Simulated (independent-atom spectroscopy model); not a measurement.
Calculated thin-foil intensities (RBEB ionisation, xraylib yields and rates) for an ideal detector. Only a fixed set of main lines is modelled (Kα, Kβ; from Sc Lℓ, Lη, Lα, Lβ1-4,6,15, Lγ1-3; from Gd Mα and Mβ, which are rough), and Siegbahn partners within 80 eV are merged at their weighted mean. Lines under 0.5 % are left out. Conditions: 300 keV beam, spectrum up to 20 keV.

Problem. Every element of the compound shows at least one peak. Which elements are present, and in what ratio?

| energy (keV) | relative intensity |
| --- | --- |
| 0.525 | 56.1 |
| 0.678 | 2.3 |
| 0.693 | 0.61 |
| 0.776 | 26.0 |
| 0.791 | 7.4 |
| 0.866 | 1.4 |
| 1.482 | 4.1 |
| 1.542 | 1.5 |
| 1.694 | 100.0 |
| 1.752 | 42.9 |
| 1.775 | 0.55 |
| 1.823 | 5.9 |
| 2.051 | 0.66 |
| 6.925 | 33.0 |
| 7.649 | 4.5 |
| 13.375 | 67.2 |
| 14.958 | 10.5 |
| 15.185 | 1.2 |

In this model the signal per atom, relative to the largest, is 0.481 for the peak at 0.525, 0.991 for the peak at 6.925, 1.00 for the peak at 1.694.

Solution. Rb₆Co₂O₇. Assignments: 0.525 O Kα1,2, 0.678 Co Lℓ, 0.693 Co Lη, 0.776 Co Lα1,2, 0.791 Co Lβ1, 0.866 Co Lβ3,4, 1.482 Rb Lℓ, 1.542 Rb Lη, 1.694 Rb Lα1,2, 1.752 Rb Lβ1, 1.775 Rb Lβ6, 1.823 Rb Lβ3,4, 2.051 Rb Lγ2,3, 6.925 Co Kα1,2, 7.649 Co Kβ1,3, 13.375 Rb Kα1,2, 14.958 Rb Kβ1,3, 15.185 Rb Kβ2. Intensity over signal per atom gives O 56.1/0.481 ≈ 120, Co 33.0/0.991 ≈ 33, Rb 100.0/1.00 ≈ 100, in the ratio 7 : 2 : 6.
